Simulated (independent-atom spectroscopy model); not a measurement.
## X-ray reflectivity of TiSi₂ / Cu / IrO₂ / SiC / SiO₂

Model calculation of the specular X-ray reflectivity by Parratt recursion with Névot-Croce roughness and Henke factors; no beam divergence or background; θ is the grazing angle of incidence, not 2θ. Photon energy 6930.3 eV; layers from the top.

```tsv
layer	density (g/cm³)	thickness (nm)	roughness of its top (nm)
TiSi₂	3.81	3.29	0.12
Cu	8.68	4	0.79
IrO₂	11.17	36.2	0.86
SiC	2.76	26.4	0.9
SiO₂	2.2	substrate	0.55
```

(θ (°), log₁₀ R): (0.070, -0.01), (0.090, -0.01), (0.110, -0.01), (0.130, -0.02), (0.150, -0.02), (0.170, -0.02), (0.190, -0.02), (0.210, -0.03), (0.230, -0.03), (0.250, -0.03), (0.270, -0.04), (0.290, -0.04), (0.310, -0.05), (0.330, -0.05), (0.350, -0.06), (0.370, -0.07), (0.390, -0.08), (0.410, -0.09), (0.430, -0.11), (0.450, -0.14), (0.470, -0.20), (0.490, -0.32), (0.510, -0.57), (0.530, -0.85), (0.550, -1.24), (0.570, -1.61), (0.590, -1.61), (0.610, -2.02), (0.630, -3.53), (0.650, -2.47), (0.670, -2.45), (0.690, -2.92), (0.710, -3.00), (0.730, -2.89), (0.750, -3.22), (0.770, -3.51), (0.790, -2.86), (0.810, -2.65), (0.830, -2.88), (0.850, -3.86), (0.870, -3.47), (0.890, -2.95), (0.910, -2.91), (0.930, -3.19), (0.950, -4.21), (0.970, -3.70), (0.990, -3.08), (1.010, -3.03), (1.030, -3.44), (1.050, -6.14)

The reflectivity stays below one half from 0.49° on. Away from its ends the grid shows 5 minima deeper than 0.02 in log₁₀ R, and log₁₀ R is -6.1 at 1.05°. Above the critical angle this step would barely resolve the fastest fringes.
